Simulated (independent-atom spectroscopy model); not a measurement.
Simulated: angle-resolved photoelectron peak ratio of a uniform film on a substrate, with effective attenuation lengths from TPP-2M inelastic mean free paths (nominal band gaps) corrected for elastic scattering by the single-scattering albedo, Dirac-Hartree-Slater cross sections, magic-angle geometry in the dipole approximation. Angles are from the surface normal. Film LiNbO₃ (4.57 g/cm³) on Al₂O₃ (3.95 g/cm³), photon energy 5414.7 eV, peaks Nb 2p3/2 (film) and Al 1s (substrate).

Attenuation lengths: 4.53 nm for the film peak in the film, 5.57 nm for the substrate peak in the film and 6.94 nm in the substrate.

**Question.** The model is R = R∞·[1 − exp(−d/(L_f cos θ))]/exp(−d/(L_s cos θ)), with L_f and L_s the lengths of the film and substrate peaks in the film, and R∞ = 1.012 the ratio of the two bulk signals. How thick is the film?

```csv
emission angle (°),film/substrate ratio
0,0.116
10,0.118
20,0.123
30,0.134
40,0.153
45,0.166
50,0.184
55,0.207
```

**Answer.** d = 0.50 nm. At normal emission 1 − exp(−d/L_f) = 0.104 and exp(−d/L_s) = 0.914, which gives R ≈ 0.116.
